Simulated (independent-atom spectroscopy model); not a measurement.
X-ray reflectivity of Sc / GaAs

Simulated: specular X-ray reflectivity by Parratt recursion with Névot-Croce roughness and Henke factors; no beam divergence or background; θ is the grazing angle of incidence, not 2θ. Photon energy 10000 eV; layers from the top.

| layer | density (g/cm³) | thickness (nm) | roughness of its top (nm) |
| --- | --- | --- | --- |
| Sc | 2.64 | 8.72 | 0.86 |
| GaAs | 5.32 | substrate | 0.63 |

```
θ (°)  log₁₀ R
  0.1    -0.02
 0.15    -0.04
  0.2    -0.08
 0.25    -0.92
  0.3    -2.27
 0.35    -1.98
  0.4    -2.05
 0.45    -2.27
  0.5    -2.62
 0.55    -3.15
  0.6    -4.09
 0.65    -4.95
  0.7    -3.94
 0.75    -3.73
  0.8    -3.74
 0.85    -3.89
  0.9    -4.19
 0.95    -4.67
    1    -5.53
 1.05    -5.88
  1.1    -5.24
 1.15    -5.05
  1.2    -5.06
 1.25    -5.20
  1.3    -5.47
 1.35    -5.87
  1.4    -6.39
 1.45    -6.60
  1.5    -6.40
 1.55    -6.30
  1.6    -6.33
 1.65    -6.47
  1.7    -6.70
 1.75    -7.01
  1.8    -7.31
 1.85    -7.49
  1.9    -7.52
 1.95    -7.54
    2    -7.62
 2.05    -7.77
  2.1    -7.97
 2.15    -8.20
  2.2    -8.42
 2.25    -8.59
  2.3    -8.71
 2.35    -8.82
  2.4    -8.96
```

The reflectivity stays below one half from 0.25° on. Away from its ends the grid shows 4 minima deeper than 0.02 in log₁₀ R, and log₁₀ R is -9.0 at 2.4°.
